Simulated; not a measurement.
ThIr (CrB-type structure)

Level of theory: DFT, PBEsol, scalar-relativistic, no spin polarisation; plane waves to 420 eV with PAW datasets, 8×8×8 k-mesh, Gaussian smearing of 0.05 eV; PAW files: the program's generated set soft_2.

```
CELL_PARAMETERS angstrom
1.93979 -5.59294 0.00000
1.93979 5.59294 0.00000
0.00000 0.00000 4.18564
ATOMIC_POSITIONS crystal
Th 0.86344 0.13656 0.25000
Th 0.13656 0.86344 0.75000
Ir 0.59737 0.40263 0.25000
Ir 0.40263 0.59737 0.75000
```

The structure was built from a prototype; whether the compound forms in it isn't claimed.

The cell is relaxed to zero pressure at this level.

The cell has space group Cmcm (read at 0.01 Å). In it the stress is -0.01, 0.03, -0.02, 0.00, 0.00, 0.00 GPa and the largest force component 0.002 eV/Å. Each change below starts from this cell, without further relaxation. Stress is in GPa, positive in compression, in the order xx, yy, zz, yz, xz, xy; energies are counted from the cell above and are free energies with the smearing's entropy, which match forces and stress in a metal.

**Question.** One atom was moved along a Cartesian axis, and these forces appeared. Which atom, and about how far?
```
atom  Fx (eV/Å)      Fy      Fz
 Th1      0.000   0.001  -0.368
 Th2      0.000   0.005   0.117
 Ir3      0.000  -0.004   0.026
 Ir4      0.000  -0.002   0.225
```

**Answer.** Atom 1 (Th) is moved by 0.05 Å along z; the energy changes by 9.2 meV per cell.

**Question.** What stress follows from an engineering strain of 2 % in xz, atoms carried along?

**Answer.** 0.11, 0.04, 0.06, 0.00, -1.11, 0.00 GPa; the energy changes by 6.4 meV per cell.
The change of the stress over the strain gives a clamped-atom stiffness of about 56 GPa for this component.
In a harmonic crystal the energy would rise by V(½Cε² − σ₀ε), with σ₀ the stress of the unstrained cell, = 6.3 meV, which matches.

Spin–orbit coupling, which matters for such heavy elements, is left out.

Time and hardware: of two of the runs behind this (PBEsol single point; inputs of 4 atoms), the shorter needed 8.3 s of wall time and the longer 20 s, on 4 threads (processor not recorded). The program was a development build.
